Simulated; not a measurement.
Method: PBE, scalar-relativistic; collinear spin; PAW, 420 eV, Γ-centred 10×10×6 mesh, 0.05 eV Gaussian smearing. The datasets are the program's generated set soft_2.

A crystal of composition XSb, relaxed at this level of theory, gives this pattern between 10° and 80°.

Cu Kα1 powder pattern (kinematic, no thermal factors).
```csv
2θ (°),relative intensity
22.74,7
27.36,100
33.92,84
42.89,31
43.73,46
46.45,13
49.84,6
52.36,18
56.47,20
62.92,10
65.06,9
65.69,28
70.53,15
74.03,18
78.00,8
79.75,11
```

Q: Which lattice and cell does the pattern come from?

A: Hexagonal, space group P6_3/mmc (No. 194), a = 4.137 Å, b = 4.137 Å, c = 7.814 Å, α = 90.00°, β = 90.00°, γ = 120.00°. The line positions fix the lattice at most, not the space group, and lines under 1 % of the strongest aren't listed; this is the group of the computed cell.

A compound XSb has these computed properties.

| Item | Value |
| --- | --- |
| Band gap | zero (metallic) |
| Density of states at the Fermi level | 1.7 states/(eV·atom) |
| Magnetic state | non-magnetic (the starting moments died out) |
| Site spin moments | none |
| Bader charges | X 1.29; Sb -1.29 e |
| f electrons (orthogonalised atomic orbitals) | X 1.71 |
| Formation energy from the elements (0 K, uncorrected) | -0.38 eV/atom |

Sites: X on 2c, Sb on 2a.

Q: Which element is X?
A. At
B. Pa
C. Ac
D. Th

A: B. X is Pa, so the compound is PaSb.

This is a trial structure: such lanthanide and actinide compounds mostly take the rock-salt structure.

Spin–orbit coupling, which matters for such heavy elements, is left out. The run wasn't fully tested for a lower electronic state. The starting moments died out; a magnetic state reached from other starts isn't excluded.

Time and hardware: the run behind this (4 atoms in its input, 3 SCF iterations) took 5.1 min on 2 threads of Arm Neoverse N1, with a peak memory of 2.3 GiB. Launch command: `dft run input.yaml --threads 2 --pin off --max-ram 3072MiB --backend cpu --events-out ev --progress --plain --runs-dir out`. The host was shared with other jobs. The program was a development build.
